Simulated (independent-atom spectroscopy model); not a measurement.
**La₂Ga₇Au: electron backscattering and penetration**

Material: La₂Ga₇Au, density 7.814 g/cm³ (from a DFT-relaxed cell). Monte Carlo simulation with 6000 electron tracks, free-atom Dirac elastic cross sections and the Joy-Luo stopping power; no straggling, secondaries or channelling.

Beam tilt 45° from the normal.

```tsv
beam (keV)	backscatter coefficient	mean exit energy / beam energy	depth holding 99 % of tracks (nm)	median deposition depth (nm)	radius holding 90 % of exits (nm)
2	0.45	0.72	36	9.2	20
10	0.49	0.76	390	100	220
50	0.50	0.78	5200	1500	3100
```

Run: 1.6 s of CPU time on 1 thread of Intel(R) Xeon(R) Processor @ 2.60GHz (shared host), peak memory 0.87 GiB.
